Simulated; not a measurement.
A comparison from first-principles data. Johnson's figure E_c v_sat/2π bounds the product of voltage and cutoff frequency of a transistor.

The yardstick is 4H-SiC. Assumed: E_c ∝ E_g^2.5 (empirical), and a saturation velocity set by emission of the top longitudinal optical phonon. Gate length 50 nm.

Where the numbers come from: gap: HSE06, on its own or a semilocal cell; electron mass: r²SCAN, band-edge curvature, harmonic mean of principal masses; LO phonon energy: PBE, linear response at the zone centre. Cells of the HSE06 gaps: its own cell for AlP, 4H-AlN, 4H-SiC, 4H-ZnS; the r²SCAN cell for 6H-SiC.

Started from generated or typed cells, with no claim that the phase is known: 4H-AlN. Runs started from generated or typed cells of the structure named: AlP; 6H-SiC (for some of its values); 4H-SiC (for some of its values). 6H-SiC is a known polytype (moissanite). Spin–orbit coupling is left out unless named.

| crystal | E_g (eV) | electron mass (mₑ) | ħω_LO (meV) |
|---|---|---|---|
| AlP (zinc blende) | 2.28 | 0.32 | 60 |
| 6H-SiC | 2.91 | 0.52 | 117 |
| 4H-AlN | 5.31 | 0.44 | 108 |
| 4H-SiC, reference | 3.15 | 0.34 | 117 |
| 4H-ZnS | 3.32 | 0.19 | 41 |

Model: v_sat = √(8ħω/3πm) = 3.864×10⁷ cm/s × √(ħω/m), ħω in eV and m in mₑ; f_T = v_sat/(2πL); figure = (E_g/E_g,ref)^2.5 × v_sat/v_sat,ref.

Compute v_sat, transit f_T and relative Johnson figure for 4H-ZnS, showing the steps.


- v_sat = 3.864 × √(41/1000/0.19) = 1.795 × 10⁷ cm/s
- f_T = 1.795×10⁵ m/s/(2π × 50 nm) = 570 GHz
- relative Johnson figure: (3.32/3.15)^2.5 × 1.795/2.267 = 0.90

Put the candidates in order of relative Johnson figure, highest first.

The same steps for every row:

```csv
crystal,v_sat (10⁷ cm/s),transit f_T (GHz),Johnson figure (relative)
AlP (zinc blende),1.673,530,0.33
6H-SiC,1.833,580,0.66
4H-AlN,1.914,610,3.1
"4H-SiC, reference",2.267,720,1.00
4H-ZnS,1.795,570,0.90
```

By relative Johnson figure (highest first): 4H-AlN (3.1 ± 0.86), 4H-SiC (1.00 ± 0.28) ≈ 4H-ZnS (0.90 ± 0.25) ≈ 6H-SiC (0.66 ± 0.18), AlP (0.33 ± 0.091). The ± follows from allowances picked for this note (gap 10 %, electron mass 12 %, LO phonon energy 3 %, 10 % for the model), carried to first order and added in quadrature, each row's own inputs moving alone; ≈ joins neighbours closer than their two ± added in quadrature. At the edge of that rule, so that a last digit could turn the call: 4H-SiC and 6H-SiC. On this figure 1 of 4 candidates do clearly better than the reference.

The velocity formula ignores nonparabolicity and transfer to upper valleys, so it is an upper estimate; crystals with masses under 0.15 mₑ, where it fails worst, were not drawn. HSE06 gaps come from coarse meshes and special points. Where several phases of a formula are at hand, those over 0.1 eV/atom above the lowest were not drawn (by r²SCAN where it compared them, else by the largest value; a layered or molecular lowest phase counts only with a dispersion term); other phases could lie lower still. Crystals of Pb, Bi, Tl or Hg, those whose gap spin–orbit coupling moves by over 0.3 eV, and those of Te, I or Sb with no such test at hand were not drawn. The rows are a sample and no shortlist: familiar crystals first, some related and some not, whatever their agreement with measurement; tables with many equal figures were not kept. Limits of the draw: gap of 0.8 to 6.3 eV, mass of 0.15 to 0.8 mₑ, 12 atoms at most, no layered crystals; no halides, hydrides or alkali compounds, which lie outside the field law; for masses, a gap over 0.6 eV at their level; no unfamiliar magnets, and cubic perovskites only if shown or known to be stable. As a rule kept out of such tables: 4f compounds, open-shell compounds run without a Hubbard term, cells found unstable in the tests at hand, cells close to a higher symmetry, and runs set to a pressure or over 12 % in volume from the crystal's fullest run.
